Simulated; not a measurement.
Input:

Input:
```yaml
crystal:
  lattice:
    - [3.7499998856, 0.0, 0.0]
    - [-1.8749999428, 3.2475951651, 0.0]
    - [0.0, 0.0, 6.07]
  atoms:
    - { symbol: La, position: [0.3333333333, 0.6666666667, 0.25] }
    - { symbol: La, position: [0.6666666667, 0.3333333333, 0.75] }
kpoints:
  mp_grid: { grid: [10, 10, 6] }
basis: { xc_grid: 2 }
hamiltonian:
  xc: pbe
  pseudopotentials: { paw: { folder: ./paw }, kind: paw }
scf:
  occupations: { method: gaussian, width: 0.1 }
relax:
  f_tol: 0.02
  max_steps: 150
  cell: {}
output: { eigenvalues: true }
```

Output (shortened):

```
Pseudopotential: La, paw, valence charge 11
Functional definition: PBE
Crystal: 2 atoms, lattice volume = 73.923 Å³
Basis set: ecut = 420 eV, 1437 PW (Γ), exchange–correlation on 54×54×90 points (8 copies of the dense FFT grid, shifted against one another)
Bands: 15, of which v1, the nominal top of the filled ones, is band 11 counted from 1 (10 counted from 0)
Symmetry: 24 space group operations
Space group: P63/mmc (ITA 194), of the structure as read, at distance tolerance 4.2e-5 Å
k-points: 56 of 600
SCF iter   1: F=—  HF=-12500.712489 eV  |F-HF|=—  |Δ(HF+E_count)|=         —  Δρ=2.13e-2  dr2=3.75e-1  ethr=3.10e-3  ⟨swp⟩=5.8  Hψ=4713  notcnv=0
preconditioner: auto → Kerker (q_TF=auto, 2.229 Å⁻¹)
SCF iter   2: F=—  HF=-12500.612134 eV  |F-HF|=—  |Δ(HF+E_count)|=   1.00e-1  Δρ=1.15e-2  dr2=1.17e-1  ethr=1.70e-3  ⟨swp⟩=3.8  Hψ=1744  notcnv=0  defer=7
SCF iter   3: F=—  HF=-12500.562685 eV  |F-HF|=—  |Δ(HF+E_count)|=   4.94e-2  Δρ=1.58e-3  dr2=1.75e-3  ethr=5.30e-4  ⟨swp⟩=4.5  Hψ=1993  notcnv=0  defer=7
SCF iter   4: F=—  HF=-12500.563276 eV  |F-HF|=—  |Δ(HF+E_count)|=   5.92e-4  Δρ=7.46e-4  dr2=5.57e-4  ethr=7.93e-6  ⟨swp⟩=3.1  Hψ=1938  notcnv=0  defer=7
SCF iter   5: F=—  HF=-12500.563121 eV  |F-HF|=—  |Δ(HF+E_count)|=   1.56e-4  Δρ=1.21e-4  dr2=1.17e-5  ethr=2.53e-6  ⟨swp⟩=2.0  Hψ=1630  notcnv=0  defer=7
SCF iter   6: F=—  HF=-12500.563121 eV  |F-HF|=—  |Δ(HF+E_count)|=   1.97e-7  Δρ=2.74e-5  dr2=4.91e-7  ethr=5.34e-8  ⟨swp⟩=2.4  Hψ=1344  notcnv=0  defer=7
SCF iter   7: F=-12500.563121 eV  HF=-12500.563121 eV  |F-HF|=1.06e-8  |Δ(HF+E_count)|=   1.46e-8  Δρ=5.62e-6  dr2=2.71e-8  ethr=4.55e-10  ⟨swp⟩=10.2  Hψ=5664  notcnv=0
SCF 1 converged in 7 iterations: F = -12500.563121 eV  dr2 = 2.71e-8
relax step   1: F+E_penalty+E_count = -12500.56312081 eV  Δ(F+E_penalty+E_count) = +0.000e0 eV  max|allowed force component| = 4.279e-17 eV/Å  Δτ_max = 0.0000 Å  P = +0.345 GPa  Ω = 73.923 Å³  (7 SCF iters, dr2 threshold 1.00e-7 eV, accepted)
Crystal: 2 atoms, lattice volume = 74.600 Å³
Basis set: ecut = 420 eV, 1473 PW (Γ), exchange–correlation on 54×54×90 points (8 copies of the dense FFT grid, shifted against one another)
iter 1 solved again at ethr=5.45e-7 eV; its pass at ethr=3.10e-3 eV (dr2=1.20e-4 eV) is discarded
SCF iter   1: F=—  HF=-12500.564096 eV  |F-HF|=—  |Δ(HF+E_count)|=         —  Δρ=3.84e-4  dr2=1.34e-4  ethr=5.45e-7  ⟨swp⟩=2.1  Hψ=7599  notcnv=0
preconditioner: auto → Kerker (q_TF=auto, 2.226 Å⁻¹)
SCF iter   2: F=—  HF=-12500.564060 eV  |F-HF|=—  |Δ(HF+E_count)|=   3.58e-5  Δρ=1.98e-4  dr2=3.71e-5  ethr=5.45e-7  ⟨swp⟩=1.8  Hψ=958  notcnv=0
SCF iter   3: F=—  HF=-12500.564045 eV  |F-HF|=—  |Δ(HF+E_count)|=   1.46e-5  Δρ=2.25e-5  dr2=2.59e-7  ethr=1.69e-7  ⟨swp⟩=2.2  Hψ=1376  notcnv=0
SCF iter   4: F=-12500.564045 eV  HF=-12500.564045 eV  |F-HF|=3.68e-8  |Δ(HF+E_count)|=   1.19e-7  Δρ=7.14e-6  dr2=5.61e-8  ethr=9.09e-10  ⟨swp⟩=9.4  Hψ=6019  notcnv=0
SCF 2 converged in 4 iterations: F = -12500.564045 eV  dr2 = 5.61e-8
relax step   2: F+E_penalty+E_count = -12500.56404546 eV  Δ(F+E_penalty+E_count) = -9.247e-4 eV  max|allowed force component| = 2.082e-17 eV/Å  Δτ_max = 0.0000 Å  P = +0.105 GPa  Ω = 74.600 Å³  energy of the carried Pulay correction = -2.239e-5 eV  (4 SCF …
Crystal: 2 atoms, lattice volume = 74.906 Å³
iter 1 solved again at ethr=1.22e-7 eV; its pass at ethr=3.10e-3 eV (dr2=2.69e-5 eV) is discarded
SCF iter   1: F=—  HF=-12500.564152 eV  |F-HF|=—  |Δ(HF+E_count)|=         —  Δρ=1.79e-4  dr2=2.89e-5  ethr=1.22e-7  ⟨swp⟩=2.2  Hψ=7630  notcnv=0
preconditioner: auto → Kerker (q_TF=auto, 2.224 Å⁻¹)
SCF iter   2: F=—  HF=-12500.564146 eV  |F-HF|=—  |Δ(HF+E_count)|=   6.36e-6  Δρ=9.25e-5  dr2=7.95e-6  ethr=1.22e-7  ⟨swp⟩=1.8  Hψ=954  notcnv=0
SCF iter   3: F=—  HF=-12500.564143 eV  |F-HF|=—  |Δ(HF+E_count)|=   3.06e-6  Δρ=1.05e-5  dr2=6.01e-8  ethr=3.61e-8  ⟨swp⟩=2.2  Hψ=1381  notcnv=0
SCF iter   4: F=-12500.564143 eV  HF=-12500.564143 eV  |F-HF|=8.49e-9  |Δ(HF+E_count)|=   2.52e-8  Δρ=3.59e-6  dr2=1.38e-8  ethr=1.52e-10  ⟨swp⟩=8.9  Hψ=5901  notcnv=0
SCF 3 converged in 4 iterations: F = -12500.564143 eV  dr2 = 1.38e-8
relax step   3: F+E_penalty+E_count = -12500.56414278 eV  Δ(F+E_penalty+E_count) = -9.732e-5 eV  max|allowed force component| = 2.776e-17 eV/Å  Δτ_max = 0.0000 Å  P = +0.001 GPa  Ω = 74.906 Å³  energy of the carried Pulay correction = -3.247e-5 eV  (4 SCF …
Crystal: 2 atoms, lattice volume = 74.906 Å³
iter 1 solved again at ethr=2.70e-7 eV; its pass at ethr=3.10e-3 eV (dr2=5.95e-5 eV) is discarded
SCF iter   1: F=—  HF=-12500.564174 eV  |F-HF|=—  |Δ(HF+E_count)|=         —  Δρ=5.20e-6  dr2=1.20e-8  ethr=2.70e-7  ⟨swp⟩=3.9  Hψ=7595  notcnv=0
preconditioner: auto → Kerker (q_TF=auto, 2.224 Å⁻¹)
SCF iter   2: F=—  HF=-12500.564175 eV  |F-HF|=—  |Δ(HF+E_count)|=   1.71e-6  Δρ=2.92e-6  dr2=3.64e-9  ethr=5.44e-11  ⟨swp⟩=2.8  Hψ=1590  notcnv=0
SCF iter   3: F=—  HF=-12500.564175 eV  |F-HF|=—  |Δ(HF+E_count)|=   2.73e-9  Δρ=4.83e-7  dr2=2.00e-10  ethr=1.65e-11  ⟨swp⟩=2.3  Hψ=1466  notcnv=0
SCF iter   4: F=-12500.564175 eV  HF=-12500.564175 eV  |F-HF|=0.00e0  |Δ(HF+E_count)|=  1.64e-11  Δρ=1.32e-7  dr2=1.65e-11  ethr=1.00e-12  ⟨swp⟩=7.1  Hψ=5016  notcnv=0
SCF 4 converged in 4 iterations: F = -12500.564175 eV  dr2 = 1.65e-11
relax step   4: F+E_penalty+E_count = -12500.56417529 eV  Δ(F+E_penalty+E_count) = -3.251e-5 eV  max|allowed force component| = 2.429e-17 eV/Å  Δτ_max = 0.0000 Å  P = +0.001 GPa  Ω = 74.906 Å³  stress off target by 1.73e-2 GPa  SCF on the basis re-selected at …
basis re-selected at this cell: Δ(F+E_penalty+E_count) = -3.251e-5 eV, ΔP = +0.000 GPa vs the last step
the relaxation is at rest under the 24 symmetry operations that the run kept from its start: a minimum is not shown …
SCF converged after 4 iterations
Stability not checked: this state was not tested for a lower state beside it, because too few of the mixer's solves of this state at the end of the SCF gave a …
Free energy (F): -12500.564175 eV
Harris-Foulkes:  -12500.564175 eV  (|F-HF|=0.00e0)
Internal energy: -12500.544257 eV  (E = F + TS)
E sigma→0 (E₀):  -12500.554216 eV
Entropy (-TS):   -0.019918 eV (-9.959 meV/atom)
Fermi energy:    10.860063 eV
--- Per-component energies (eV) ---
  E_band       = -94.373416
  E_kinetic    = 372.103026
  E_local      = -644.277382  (includes V_loc(G=0)·N_el)
  E_nonlocal   = 174.029323
  E_hartree    = 218.962194
  E_xc         = -285.129202
  E_vxc        = -289.308260  (∫ρ·V_xc dr)
  E_paw        = -10832.198563  (= ΣΔE_a)
  E_vpaw       = -144.844515  (= ΣTr[D̂ρ^β])
  E_aug_tail   = -0.000001  (compensation charges beyond the density's cutoff)
  E_ewald      = -1504.033652
  E_smearing   = -0.019918  (= −TS)
  E_closure    = 0.000000  (closes the sum)
  Σ components = -12500.564175   (vs F -12500.564175, Δ=0.00e0)
  [band-id]    e_kinetic+e_local+e_nonlocal+2·e_hartree+e_vxc+e_vpaw+e_augmentation_tail = -94.373420   (vs E_band -94.373416, Δ=-3.64e-6)
--- Forces (eV/Å), atoms counted from 1 ---
  atom   1  La     0.00000000     0.00000000     0.00000000
  atom   2  La     0.00000000     0.00000000     0.00000000
  max |Σ_I F_I| component: 1.16e-17 eV/Å
--- Stress (GPa, compression-positive) ---
        0.010145       0.000000       0.000000
        0.000000       0.010145       0.000000
        0.000000       0.000000      -0.017281
  P = ⅓ Tr σ = 0.0010 GPa (0.010 kbar)
--- Band table (eV; the first three rows and the last of 56) ---
  k-point 0: bands = ["-22.0079", "-21.8118", "-6.3366", "-5.1762", "-5.1762", "-4.9948", "-4.9948", "-4.9585", "7.6523", "9.1113", "11.9168", "12.1703", "12.1703", "12.3132", "12.3896"]
  k-point 1: bands = ["-21.9951", "-21.8253", "-6.2543", "-5.1643", "-5.1643", "-5.0635", "-5.0072", "-5.0072", "7.8609", "9.1526", "11.8601", "12.1610", "12.1610", "12.1732", "12.2144"]
  k-point 2: bands = ["-21.9600", "-21.8620", "-6.0234", "-5.3389", "-5.1315", "-5.1315", "-5.0409", "-5.0409", "8.3981", "9.1951", "11.5764", "11.7743", "12.1664", "12.1664", "12.1810"]
  k-point 55: bands = ["-21.7754", "-21.7754", "-6.0957", "-6.0957", "-5.7559", "-5.7559", "-5.2072", "-5.2072", "10.1024", "10.1024", "10.7533", "10.7533", "11.7186", "11.7186", "12.2704"]
--- Relaxed structure (3 steps of the walk, 3 accepted, 1 SCFs on fresh bases) ---
  F+E_penalty+E_count = -12500.56417529 eV   max|allowed force component| = 2.429e-17 eV/Å   (the final SCF, on the basis selected at the relaxed cell)
  cell:  # Å, volume = 74.9055 Å³
    - [3.76749075537395, 0.0, -5.942063663114927e-19]
    - [-1.883745377686975, 3.2627427026768654, 2.9710318315574567e-19]
    - [-9.618220676142364e-19, 0.0, 6.093668049308631]
  atoms:
    - { symbol: La, position: [0.33333333333333326, 0.6666666666666665, 0.25] }
    - { symbol: La, position: [0.6666666666666665, 0.33333333333333326, 0.7500000000000001] }
```

Cost: roughly 20 core-seconds on shared cores.

Space group P6_3/mmc. The workflow started from an entry of the Crystallography Open Database (COD). Its sites differ from those of the usual phase in this space group: another stacking or structure type. The cell was relaxed with PBE under the symmetry of its start; its stability against distortions is not shown here. Scalar-relativistic: spin–orbit coupling is off unless named, which matters more the heavier the elements.

Potentials: the earlier of the program's two PAW sets.

The program is a plane-wave DFT code.
